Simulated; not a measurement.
The Li–Tm–H system

Level of theory: DFT PBE, scalar-relativistic, plane waves, PAW, and for the lanthanide a 4f-in-core norm-conserving potential. Settings: cutoffs of 420 to 690 eV as the potentials ask, Γ-centred meshes spaced at most about 0.3 Å⁻¹, and about 0.25 Å⁻¹ or finer for metals (2π included), Gaussian smearing. No spin polarisation.

The zero of energy is the elements' standard structures at the same level (H₂ as a molecule); no fitted shifts are applied.

Temperature and zero-point effects are left out. Weakly bound directions are ill-defined at this level, which has no dispersion term (Li3H8 R-3m, LiH5 P6/mmm). Kohn–Sham gaps at this level usually fall short of measured ones. With hydrogen, zero-point motion can shift formation energies by some tens of meV/atom.

Database cells and invented structures were relaxed alike (other known phases may be missing); the table has the lowest at each composition. Materials Project cells can be hypothetical. The lowest database cell of Li (-0.004) lies slightly below the reference, and the hull starts from that value.

| phase | lowest structure | reached from | V (Å³/atom) | ΔE_f (eV/atom) | above hull (eV/atom) | gap on mesh (eV) |
| --- | --- | --- | --- | --- | --- | --- |
| Li3Tm | P4/mmm (No. 123) | random cell | 22.2 | 0.116 | 0.118 | 0.00 |
| Li3H | Pmm2 (No. 25) | a relaxed cell, shaken at random and relaxed again | 14.7 | -0.130 | 0.080 | 0.00 |
| Li2H | Pmmn (No. 59) | a relaxed cell, shaken at random and relaxed again | 11.8 | -0.241 | 0.038 | 0.00 |
| Li3H2 | P-3m1 (No. 164) | a relaxed cell, shaken at random and relaxed again | 10.2 | -0.302 | 0.032 | 0.00 |
| LiH | Fm-3m (No. 225) | a cell as deposited in COD | 8.0 | -0.417 | 0.000 | 2.98 |
| TmH | Fm-3m (No. 225) | BaS type (Fm-3m) | 14.1 | -0.313 | 0.202 | 0.00 |
| Li2H3 | Pm (No. 6) | random cell without symmetry | 8.0 | -0.053 | 0.280 | 0.00 |
| LiH2 | I4/mmm (No. 139) | Be2B type (Fm-3m) distorted into a subgroup, changed on relaxing | 6.6 | 0.171 | 0.449 | 0.00 |
| TmH2 | Fm-3m (No. 225) | a cell as deposited in COD | 10.9 | -0.686 | 0.000 | 0.00 |
| Li2H5 | R-3m (No. 166) | B5W2 type (R-3m) | 5.7 | 0.354 | 0.592 | 0.00 |
| Li3H8 | R-3m (No. 166) | random cell | 14.3 | 0.006 | 0.233 | 0.00 |
| LiH3 | P6_3/mmc (No. 194) | random cell with space group P31c | 9.3 | 0.259 | 0.467 | 0.00 |
| TmH3 | P-3c1 (No. 165) | a Materials Project cell | 8.9 | -0.602 | 0.000 | 0.05 |
| Li2H7 | C2/m (No. 12) | Hf2Co7 type (C2/m) | 7.1 | 0.267 | 0.452 | 0.00 |
| LiH5 | P6/mmm (No. 191) | SmNi5 type (P6/mmm) distorted into a subgroup, changed on relaxing | 11.3 | 0.428 | 0.567 | 0.00 |
| LiTmH4 | Pmn2_1 (No. 31) | a relaxed cell, shaken at random and relaxed again | 9.9 | -0.510 | 0.031 | 2.15 |

On the hull of the phases computed: LiH, TmH2, TmH3. The deepest is TmH2 at -0.686 eV/atom.

LiTmH4 in this cell would release 31 meV/atom by parting into 33.3 % LiH + 66.7 % TmH3 (shares of atoms). Li3H2 in this cell would release 32 meV/atom by parting into 20.0 % Li + 80.0 % LiH (shares of atoms). Li2H in this cell would release 38 meV/atom by parting into 33.3 % Li + 66.7 % LiH (shares of atoms). Some structure types and database cells were kept out of the candidates from the start, so a known form may be missing.

The lanthanide is trivalent by construction, without f bands, f moments or other valences. The reference runs of the other elements, and any phases without the lanthanide, used 420 eV, which shifts energies against them by under 10 meV/atom. The lanthanide's reference is the lowest of its hcp, dhcp and fcc cells.
